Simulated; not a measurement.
Relaxed-ion elastic tensor of SrSnO$_{3}$ (cubic perovskite, Pm-3m) in GPa (Voigt order), DFT-r²SCAN with PAW potentials; density 6.31 g/cm³, 13.39 Å³ per atom.

```json
[
 {"": "1", "1": "323", "2": "88.4", "3": "88.4", "4": "0.0", "5": "0.0", "6": "0.0"},
 {"": "2", "1": "88.4", "2": "323", "3": "88.4", "4": "0.0", "5": "0.0", "6": "0.0"},
 {"": "3", "1": "88.4", "2": "88.4", "3": "323", "4": "0.0", "5": "0.0", "6": "0.0"},
 {"": "4", "1": "0.0", "2": "0.0", "3": "0.0", "4": "92.6", "5": "0.0", "6": "0.0"},
 {"": "5", "1": "0.0", "2": "0.0", "3": "0.0", "4": "0.0", "5": "92.6", "6": "0.0"},
 {"": "6", "1": "0.0", "2": "0.0", "3": "0.0", "4": "0.0", "5": "0.0", "6": "92.6"}
]
```

Q: Is the crystal mechanically stable?

A: Yes: the smallest eigenvalue of C is 92.6 GPa.

Q: Work out the Voigt, Reuss and Hill averages.

A: K_V = 166, K_R = 166, K_H = 166; G_V = 102, G_R = 101, G_H = 102 GPa.

Q: Give Young's modulus, Poisson's ratio, Pugh's ratio and the universal anisotropy index.

A: E = 9KG/(3K + G) = 254 GPa; ν = 0.25; K/G = 1.64 (brittle by the Pugh limit of 1.75); A_U = 5G_V/G_R + K_V/K_R − 6 = 0.07.

Q: Estimate the sound speeds and the Debye temperature.

A: v_l = √((K + 4G/3)/ρ) = 6920 m/s, v_t = √(G/ρ) = 4020 m/s, mean 4460 m/s; Θ = (h/k)(3n/4πV)^(1/3) v_m = 559 K.

Q: Give the Zener ratio and Young's modulus along [100], [110] and [111].

A: A = 2C44/(C11 − C12) = 0.79; 1/E = S11 − 2(S11 − S12 − S44/2)Γ with Γ = 0, 1/4, 1/3 gives 285, 245, 234 GPa.

Q: Solve the Christoffel equation for the three sound speeds along [100], [110], [111].

A: Eigenvalues of C_ijkl n_j n_l equal ρv². In km/s, slowest first: [100] 3.83, 3.83, 7.15; [110] 3.83, 4.31, 6.87; [111] 4.15, 4.15, 6.78.

The cell is a constructed one: a structure type filled with these elements; the Crystallography Open Database files this formula in space group No. 221, but the cells were not matched. Whether it is the stable phase at ambient conditions was not checked. Symmetry was held in the r²SCAN relaxation; whether a distortion lowers the energy is not shown. Scalar-relativistic: spin–orbit coupling is off unless named, which matters more the heavier the elements.

Potentials: the later of the program's two PAW sets.
